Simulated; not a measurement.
CdF₂: relaxation

Input:

```yaml
crystal:
  lattice:
    - [0.0, 2.829073, 2.829073]
    - [2.829073, 0.0, 2.829073]
    - [2.829073, 2.829073, 0.0]
  atoms:
    - { symbol: Cd, position: [0.0, 0.0, 0.0] }
    - { symbol: F, position: [0.25, 0.25, 0.25] }
    - { symbol: F, position: [0.75, 0.75, 0.75] }
  symmetry: { tolerance: 0.0003 }
kpoints:
  mp_grid: { grid: [8, 8, 8], shift: [0, 0, 0] }
magnetization:
  spin_polarized: false
scf:
  occupations: { method: fermi_dirac }
  lower_state_search: "off"
hamiltonian:
  pseudopotentials: { kind: paw }
  xc: pbe
basis:
  ecutwfc: 420
  fft_grid_basis: typed
relax:
  max_steps: 40
  cell: { p_target: 5.0 }
  f_tol: 0.03
output:
  forces: true
  stress: true
  eigenvalues: true
  bader: true
  populations: true
  elf: true
  write_potential: true
  volumetric_format: npy
  dos:
    e_range: [-12, 8]
    de: 0.05
    projected: { site_lists: { Cd: [Cd], F: [F] } }
checkpoint:
  read: saved_state
```

Run with:

```bash
dft run input.yaml --threads 2 --pin off --max-ram 2560MiB --backend cpu --events-out ev --progress --plain --runs-dir out
```

Origin of the cell: a known structure type with other elements, at an estimated volume, so it need not be a known compound.

The smearing width isn't typed, so it takes its default of 0.1 eV.

The saved state is a converged single point of the same cell.

Steps («new basis» is an SCF on plane waves selected anew at the same cell):

| step | ΔH (meV/atom) | max force component (eV/Å) | P (GPa) | volume (Å³) | SCF iterations | step was |
| --- | --- | --- | --- | --- | --- | --- |
| 1 | 0.0 | 0.000 | -7.08 | 45.29 | 6 | accepted |
| 2 | -89.6 | 0.000 | 6.41 | 38.98 | 7 | accepted |
| 3 | -89.5 | 0.000 | 4.67 | 39.56 | 5 | accepted |
| 4 | -89.7 | 0.000 | 4.99 | 39.45 | 4 | accepted |
| 5 | -86.1 | 0.000 | 4.44 | 39.45 | 6 | new basis |
| 6 | -86.5 | 0.000 | 5.01 | 39.26 | 5 | accepted |
| 7 | -86.2 | 0.000 | 4.99 | 39.26 | 6 | new basis |

Before:

Space group Fm-3m (No. 225); the run's cell has a = 4.001 Å, b = 4.001 Å, c = 4.001 Å, α = 60.00°, β = 60.00°, γ = 60.00°. Shortest distances: Cd–F 2.45 Å, F–F 2.83 Å.

The relaxed structure.

Space group Fm-3m (No. 225); the run's cell has a = 3.815 Å, b = 3.815 Å, c = 3.815 Å, α = 60.00°, β = 60.00°, γ = 60.00°. Shortest distances: Cd–F 2.34 Å, F–F 2.70 Å.

```yaml
crystal:
  lattice:
    - [0.00000, 2.69759, 2.69759]
    - [2.69759, 0.00000, 2.69759]
    - [2.69759, 2.69759, 0.00000]
  atoms:
    - { symbol: Cd, position: [0.00000, 0.00000, 0.00000] }
    - { symbol: F, position: [0.25000, 0.25000, 0.25000] }
    - { symbol: F, position: [0.75000, 0.75000, 0.75000] }
```

```yaml
Enthalpy_lowered_by: 86.2 meV/atom
Volume_change: -13.31 %
Final_pressure: 4.99 GPa
Relaxation_steps_listed: 7
Gap_on_the_mesh: 3.09 eV
```

Caveats: the relaxation held the start's symmetry, so the end may be a saddle point.

Time: 24 s of wall time on 2 CPU thread(s) of a shared host, from a saved density.
